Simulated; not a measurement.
## RbAlRu: competing structures

The calculation used DFT PBE, scalar-relativistic, plane waves, PAW. All cells share a 420 eV cutoff and Γ-centred k meshes spaced at most about 0.3 Å⁻¹ (about 0.25 or finer for metals, 2π included). Spin is collinear in cells that carry moments; the others ran without spin or lost their moments.

Energies over the elements count from the elements' standard structures at the same level, with no fitted energy shifts.

Temperature and zero-point effects are left out. The comparison covers the computed candidates alone. Another magnetic order may lie lower.

Invented guesses were relaxed alike, and ends that match in structure, energy and magnetic state were merged. ΔE counts from the first row. Coordination counts all near atoms (those within 1.25 times the shortest distance at each site; a plus sign parts nearer from farther groups). The ends were matched against large subsets of the Crystallography Open Database and the Materials Project, so a missing match doesn't prove that a structure is unreported.

| # | reached from | type and space group | atoms | Å³/atom | coordination | ΔE (meV/atom) | gap on mesh (eV) | moments | in databases |
| --- | --- | --- | --- | --- | --- | --- | --- | --- | --- |
| 1 | DyScSb type (P4/nmm) distorted into a subgroup, changed on relaxing | Pmmn (No. 59) | 6 | 25.7 | Rb 8, Al 5+4, Ru 5 | 0 | 0.00 | none | no match |
| 2 | EuAgP type (P6_3/mmc) | P6_3/mmc (No. 194) | 6 | 29.5 | Rb 18, Al 3, Ru 3 | 458 | 0.00 | none | no match |
| 3 | random cell | P6/mmm (No. 191) | 6 | 23.3 | Rb 2+6, Al 2+6, Ru 2+6 | 1035 | 0.00 | parallel, 1.3 μB | no match |

The lowest: Space group Pmmn (No. 59), orthorhombic, a = 3.234 Å, b = 3.549 Å, c = 13.451 Å. Around Rb lie 2 Ru at 3.19 Å, 2 Rb at 3.23 Å, 2 Rb at 3.55 Å, 2 Al at 3.86 Å, 4 Ru at 4.54 Å and 4 Rb at 4.80 Å; Al is surrounded by 5 Ru at 2.53–2.55 Å, 4 Al at 2.93 Å, 2 Al at 3.23 Å, 2 Al at 3.55 Å and 2 Rb at 3.86 Å; Ru is surrounded by 5 Al at 2.53–2.55 Å and 2 Rb at 3.19 Å. Its energy over the elements is +0.21 eV/atom. It can't be a ground state, since the elements alone are lower. An observed structure of this formula, if there is one, may be missing.

```yaml
crystal:
  lattice:
    - [3.23358, 0.00000, 0.00000]
    - [0.00000, 3.54877, 0.00000]
    - [0.00000, 0.00000, 13.45063]
  atoms:
    - { symbol: Rb, position: [0.00000, 0.00000, 0.67709] }
    - { symbol: Rb, position: [0.50000, 0.50000, 0.32291] }
    - { symbol: Al, position: [0.50000, 0.00000, 0.93765] }
    - { symbol: Al, position: [0.00000, 0.50000, 0.06235] }
    - { symbol: Ru, position: [0.50000, 0.00000, 0.12610] }
    - { symbol: Ru, position: [0.00000, 0.50000, 0.87390] }
```

The second: Space group P6_3/mmc (No. 194), hexagonal, a = 4.170 Å, c = 11.756 Å. Rb has 6 Al at 3.80 Å, 6 Ru at 3.80 Å and 6 Rb at 4.17 Å; Al is surrounded by 3 Ru at 2.41 Å and 6 Rb at 3.80 Å; around Ru lie 3 Al at 2.41 Å and 6 Rb at 3.80 Å. Counting all near atoms, the first has Rb 8, Al 5+4, Ru 5 and the second has Rb 18, Al 3, Ru 3. Cells relaxed within their symmetry can be saddle points. Some candidate types were left out of the draw beforehand, so a known form may be missing.
